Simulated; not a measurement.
**antiAuCu3-structured Eu3Si**

Level of theory: DFT, PBE+U (U_eff = 6 eV on Eu 4f), scalar-relativistic, collinear spin; plane waves to 420 eV with PAW datasets, Γ-centred 6×6×6 mesh, 0.05 eV Gaussian smearing; PAW files: the program's generated set soft_2.

```
CELL_PARAMETERS angstrom
5.00062 0.00000 0.00000
0.00000 5.00062 0.00000
0.00000 0.00000 5.00062
ATOMIC_POSITIONS crystal
Eu 0.00000 0.50000 0.50000
Eu 0.50000 0.50000 0.00000
Eu 0.50000 0.00000 0.50000
Si 0.00000 0.00000 0.00000
```

The start was a prototype's sites filled with these elements, not a measured cell.

The geometry is fixed. Moments are started on Eu in several ways. Signs follow the order of those atoms. q is the propagation vector of an order in a doubled cell, in units of this cell's reciprocal vectors; doubled cells take an equivalent mesh or are counted from a ferromagnetic run in the same cell, unless said otherwise. Energies count from the first row, the state in which the cell was relaxed.

The starts:
- ferromagnetic
- no spin polarisation
- ferrimagnetic in the cell, signs ++-
- antiparallel, q = (0, 0, 1/2), signs +++---

(1) Which start ends lowest?

Answer:

(1) Lowest: ferromagnetic.

```
                                      start  largest typed moment (μB)  ΔE (meV/atom)  gap on the mesh (eV)  P (GPa)   final spin moments (μB)
                              ferromagnetic                      7.80*            0.0                 metal      0.0         Eu 7.09; Si -0.18
                       no spin polarisation                       0.00         6275.7                 metal     -7.3                      none
       ferrimagnetic in the cell, signs ++-                      7.00*           27.6                 metal      0.4  Eu 7.04, -6.95; Si -0.06
antiparallel, q = (0, 0, 1/2), signs +++---                      7.00*           13.0                 metal      0.3            Eu 7.07, -7.07
```

A star marks runs that didn't start from the typed moments alone: they went on from the state of an earlier run.

1 further start is left out (unconverged or without a whole record).

The row without spin polarisation prices the pairing of the open shell's electrons, in one of several fillings that the shell can take under U, not a magnetic ordering energy.

Only orders that fit these small cells were tried, so the real crystal's order may be another.

Spin–orbit coupling is left out. Site moments are of spin, integrated over atomic spheres.

Timing: 5 of the runs behind this (inputs of 4 to 8 atoms) needed 20 s to 2 min of wall time each (median 25 s), on 2 threads of Arm Neoverse V2. Launch command: `dft run input.yaml --threads 2 --pin off --max-ram 2662MiB --backend cpu --events-out ev --progress --plain --runs-dir out`. The hosts were shared, and the program was a development build.
